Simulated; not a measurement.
ZnSnP2 (chalcopyrite)

```cif
data_P4Sn2Zn2
_chemical_formula_sum 'Zn2 Sn2 P4'
_space_group_name_H-M_alt 'P 1'
_space_group_IT_number 1
_cell_length_a 6.90071
_cell_length_b 6.90071
_cell_length_c 6.90071
_cell_angle_alpha 131.926
_cell_angle_beta 131.926
_cell_angle_gamma 70.347
loop_
_space_group_symop_operation_xyz
  'x, y, z'
loop_
_atom_site_label
_atom_site_type_symbol
_atom_site_fract_x
_atom_site_fract_y
_atom_site_fract_z
_atom_site_occupancy
Zn1 Zn 0.75000 0.25000 0.50000 1
Zn2 Zn 0.00000 0.00000 0.00000 1
Sn1 Sn 0.25000 0.75000 0.50000 1
Sn2 Sn 0.50000 0.50000 0.00000 1
P1 P 0.10053 0.12500 0.47553 1
P2 P 0.64947 0.62500 0.52447 1
P3 P 0.37500 0.89947 0.02447 1
P4 P 0.87500 0.35053 0.97553 1
```

E(V) scan at fixed shape, V₀ the volume above. The atoms relax within the cell's symmetry.

Method: PBEsol (plane waves to 420 eV, PAW, scalar-relativistic). k mesh 8×8×8 (Γ-centred), Fermi-Dirac smearing 0.05 eV. Energies are smeared free energies. With the shape held, the modulus is that of even scaling; a crystal free to change shape is softer. Relaxed ZnSnP2 has the space group of a phase filed in the COD or a table of measured cells, and wasn't matched to it further. ZnSnP2 was relaxed with its symmetry unable to fall. ΔE is measured from the relaxed starting cell.

| V (Å³/atom) | ΔE (meV/atom) |
|---|---|
| 20.947 | 20.5 |
| 21.169 | 14.0 |
| 21.392 | 8.8 |
| 21.615 | 4.8 |
| 21.838 | 2.1 |
| 22.061 | 0.5 |
| 22.284 | 0.0 |
| 22.506 | 0.5 |
| 22.729 | 2.0 |
| 22.952 | 4.3 |
| 23.175 | 7.6 |
| 23.398 | 11.6 |
| 23.621 | 16.4 |

Problem. What is the fitted pressure derivative B₀′?

Solution. 4.6.

Problem. What bulk modulus at fixed cell shape B₀ follows from a third-order Birch-Murnaghan fit?

Solution. 73.0 GPa.

(Under strain, the slope of the energy per volume gives the stress and its curvature an elastic modulus.)
